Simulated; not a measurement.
# Does relaxation matter for the field gradients of SrCl2 with an Sr vacancy?

Start: a supercell of SrCl2 (fluorite type, Fm-3m) built from an entry of the Crystallography Open Database (COD), with all atoms left at the host's positions.

Space group Fm-3m (No. 225); a = 13.9420 Å.

```csv
site,Wyckoff,site symmetry,x,y,z
Sr1,24d,m.mm,0.2500,0.2500,0.0000
Sr7,4b,m-3m,0.5000,0.5000,0.5000
Cl8,32f,.3m,0.1250,0.1250,0.1250
Cl11,32f,.3m,0.6250,0.3750,0.3750
```

One atom of each set is listed; the run and its k-mesh use a cell of 23 atoms with edges of 9.86, 9.86, 9.86 Å.

Level of theory: DFT, PBE, plane waves and PAW, scalar-relativistic, 420 eV cutoff, Γ-centred 3×3×3 k-points, Fermi–Dirac smearing 0.01 eV, cell charge -2.

The largest force at the start is 0.42 eV/Å. Relaxing the ions at fixed cell moves them by 0.174 Å at most (atom 23, Cl) and 0.110 Å rms.

```csv
site,moved (Å),first shell before,first shell after,V_zz before (10²¹ V/m²),η before
Sr1,0.000,8 Cl at 3.02 Å,8 Cl at 2.97–3.04 Å,2.06,0.74
Cl8,0.174,3 Sr at 3.02 Å,3 Sr at 2.97 Å,-3.71,0.00
Cl11,0.066,4 Sr at 3.02 Å,4 Sr at 2.95–3.04 Å,0.17,0.00
```

(1) How do the gradients change?

## Answers

(1) 

```
site  V_zz after  η after  change of V_zz
 Sr1        2.57     0.04           +0.51
 Cl8       -3.82     0.00           -0.11
Cl11       -0.49     0.00           -0.66
```

The largest change of V_zz is on Cl11, from 0.17 to -0.49. In per cent, |V_zz| changes by +25 on Sr, +3 on Cl (all sites that start above 0.5). Where |V_zz| stays above 0.1, η moves most on Sr1, from 0.74 to 0.04. V_zz changes sign on Cl11 (same axis). Sites without a gradient aren't listed.

The defect repeats with the cell of 23 atoms, so it feels its images: sites between two images don't show the values beside a lone defect, and zeros or small values of η there can come from the images' arrangement. A uniform background compensates the cell's charge. Without spin–orbit coupling (the program notes it for Sr) the gradients can shift by some per cent, and by up to a factor of two, as the program warns.
Before: The neighbours have not yet relaxed around the defect (largest force 0.42 eV/Å), so a real crystal will differ.

Cost: of two timed runs behind this (inputs of 23 atoms), the shorter took 66 s of wall time and the longer 1.9 min, on one thread of Intel Xeon at 2.5 GHz (Skylake/Cascade Lake). Launch command: `dft run input.yaml --threads 1 --pin off --max-ram 3072MiB --backend cpu --events-out ev --progress --plain --runs-dir out`. The machines were shared with other jobs. The program was a development build.
